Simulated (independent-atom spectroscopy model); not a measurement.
Sr₂LaGaO₅: ion backscattering

Material: Sr₂LaGaO₅, density 5.685 g/cm³ (from a DFT-relaxed cell). Simulated ion backscattering from a thin film (Rutherford cross sections with L'Ecuyer screening, mean atomic weights, no energy loss or resonances); ideal resolution, and atoms about as light as the ion give no peak.

Conditions: 3 MeV ⁷Li ions, scattering angle 160°.

```
energy (keV)  assignment  relative intensity  kinematic factor  cross section (b/sr)
         482           O                 6.7            0.1607                0.0588
        2028          Ga                29.3            0.6759                  1.29
        2197          Sr                88.6            0.7325                  1.95
        2466          La               100.0            0.8219                  4.40
```

Q: How do the shares of the listed intensity compare with the atomic fractions?

A: La: 44.5 % of the intensity, 11.1 % of the atoms; Sr: 39.5 % of the intensity, 22.2 % of the atoms; Ga: 13.1 % of the intensity, 11.1 % of the atoms; O: 3.0 % of the intensity, 55.6 % of the atoms. The Rutherford cross section grows roughly as Z².
